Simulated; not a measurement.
BaSe:
```yaml
crystal:
  lattice:
    - [0.00000, 3.24028, 3.24028]
    - [3.24028, 0.00000, 3.24028]
    - [3.24028, 3.24028, 0.00000]
  atoms:
    - { symbol: Ba, position: [0.00000, 0.00000, 0.00000] }
    - { symbol: Se, position: [0.50000, 0.50000, 0.50000] }
```

Relaxed with LDA. Special points in fractions of this cell's reciprocal vectors: Γ (0.000, 0.000, 0.000); X (0.500, 0.000, 0.500); U (0.625, 0.250, 0.625); K (0.375, 0.375, 0.750); L (0.500, 0.500, 0.500); W (0.500, 0.250, 0.750).

Question: List the band energies nearest the valence-band maximum at these points for LDA in a plane-wave PAW code.

Answer: In eV from the valence-band maximum; about four levels below and three above (degenerate sets whole), none deeper than 8.9 eV; points with the same levels are listed once.

| k | below | above |
|---|---|---|
| Γ | 0.00 0.00 0.00 | 3.09 3.50 3.50 3.50 |
| X | -0.65 -0.17 -0.17 | 1.73 5.60 5.62 |
| U | -1.10 -0.67 -0.66 | 2.92 5.62 6.23 |
| L | -2.19 -1.17 -1.17 | 4.93 5.46 5.95 5.95 |
| W | -1.25 -0.60 -0.60 | 3.94 3.94 5.97 |

Space group Fm-3m (rock salt). The LDA relaxation kept the symmetry of its start; phonons on a q-mesh show no instability. Scalar-relativistic: spin–orbit coupling is off unless named, which matters more the heavier the elements.

Potentials: the later of the program's two PAW sets.
